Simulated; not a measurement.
## How far is this Sn₂As₃ from the hull?

All numbers below come from DFT PBE, scalar-relativistic, plane waves, PAW. All cells share a 420 eV cutoff and Γ-centred k meshes spaced at most about 0.3 Å⁻¹ (about 0.25 or finer for metals, 2π included). No spin polarisation.

The zero of energy is the elements' standard structures at the same level; no fitted shifts are applied. The references include grey tin.

These are static total energies at zero pressure. In Sn2As3 P-3m1, Sn4As3 R-3m an odd number of electrons in the primitive cell allows no gap without spin; a larger cell or a magnetic state could open one. The reference form of As is held partly by dispersion forces, which this level lacks.

The competitors are the elements and 4 reference phases of this chemical system (from databases or known types: Sn3As, Sn3As4, Sn4As3, SnAs), relaxed at the same level; other known phases may be missing.

The candidate was reached from: Dy2O3 type (P-3m1).

```
CELL_PARAMETERS angstrom
3.89732 0.00000 0.00000
-1.94866 3.37518 0.00000
0.00000 0.00000 9.68555
ATOMIC_POSITIONS crystal
Sn 0.66667 0.33333 0.81775
Sn 0.33333 0.66667 0.18225
As 0.66667 0.33333 0.42938
As 0.33333 0.66667 0.57062
As 0.00000 0.00000 0.00000
```

Question: Is it stable, and against what?

Answer: Not stable. Its formation energy is 0.069 eV/atom. The lowest competing mixture at this composition is this:

```tsv
phase	space group	source	share of atoms	ΔE_f (eV/atom)
As	-	element	0.3000	-0.0010
Sn4As3	R-3m (No. 166)	COD	0.7000	-0.074
```

The lowest database cell of As (-0.0010) lies slightly below the reference, hence the non-zero entry.

The mixture lies at -0.052 eV/atom, and the candidate lies 121 meV/atom above it. The candidate matches no cell in the subsets of the Crystallography Open Database and the Materials Project at hand. It is metastable at best. Whether it is a true minimum wasn't tested by phonons.
